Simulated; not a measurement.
Values for one crystal, relaxed and computed with DFT-r²SCAN with PAW potentials; other levels are named.

| Item | Value |
|---|---|
| Volume per atom | 10.47 Å³ |
| Band gap | 1.48 eV (smallest direct gap 1.48 eV) |
| Hole effective mass | 6.6, 12, 27 mₑ (principal values) |
| Conduction-band minimum | at Y (k = 0.000, 0.500, 0.000) |
| Valence-band maximum | off the standard path, at k = (0.083, 0.167, -0.125) |
| Formation energy from the elements (no fitted shifts) | -2.68 eV/atom |

Pick the material that matches.
A. Li6SI2O, Fm-3m (Li on 24e, I on 8c, S on 4a, O on 4b)
B. CoLi3Nb3O12Ti, P1 (Pearson symbol aP20)
C. RhCl3, C2/m (Rh on 4g, Cl on 8j, Cl on 4i)
D. SiO2, rutile

B, CoLi3Nb3O12Ti, P1 (Pearson symbol aP20)

The start of the workflow was typed in or built on a structure type; neither database checked (COD, Materials Project) lists it. Whether it is the stable phase at ambient conditions was not checked. The r²SCAN relaxation kept the symmetry of its start; its stability against distortions is not shown here. The final state is ferromagnetic, the only order run, not a proven ground state. Other orbital occupations within this spin state were not tried. No Hubbard U is applied. The references are the lowest solids computed at this level, not always the standard phases (solids in place of the gases). Spin–orbit coupling is left out wherever it is not named.

Potentials: the later of the program's two PAW sets.
